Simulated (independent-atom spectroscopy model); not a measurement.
# X-ray reflectivity of Fe / SiO₂

Simulated: specular X-ray reflectivity by Parratt recursion with Névot-Croce roughness and Henke factors; no beam divergence or background; θ is the grazing angle of incidence, not 2θ. Photon energy 8047.8 eV; layers from the top.

```
layer  density (g/cm³)  thickness (nm)  roughness of its top (nm)
   Fe             7.04            12.7                       0.43
 SiO₂              2.2       substrate                       0.82
```

(θ (°), log₁₀ R): (0.100, -0.03), (0.150, -0.05), (0.200, -0.08), (0.250, -0.12), (0.300, -0.19), (0.350, -0.32), (0.400, -0.59), (0.450, -1.15), (0.500, -1.97), (0.550, -1.81), (0.600, -1.68), (0.650, -1.80), (0.700, -2.13), (0.750, -2.67), (0.800, -3.00), (0.850, -2.73), (0.900, -2.60), (0.950, -2.66), (1.000, -2.88), (1.050, -3.25), (1.100, -3.60), (1.150, -3.54), (1.200, -3.38), (1.250, -3.35), (1.300, -3.46), (1.350, -3.68), (1.400, -3.97), (1.450, -4.12), (1.500, -4.06), (1.550, -3.99), (1.600, -4.02), (1.650, -4.14), (1.700, -4.32), (1.750, -4.50), (1.800, -4.58), (1.850, -4.57), (1.900, -4.57), (1.950, -4.63), (2.000, -4.74), (2.050, -4.88), (2.100, -5.00), (2.150, -5.06), (2.200, -5.09), (2.250, -5.13), (2.300, -5.20), (2.350, -5.30), (2.400, -5.41), (2.450, -5.50), (2.500, -5.56), (2.550, -5.62), (2.600, -5.68), (2.650, -5.76), (2.700, -5.84), (2.750, -5.93), (2.800, -6.01), (2.850, -6.09), (2.900, -6.15), (2.950, -6.23), (3.000, -6.30), (3.050, -6.39)

The reflectivity stays below one half from 0.35° on. Away from its ends the grid shows 4 minima deeper than 0.02 in log₁₀ R, and log₁₀ R is -6.4 at 3.05°.
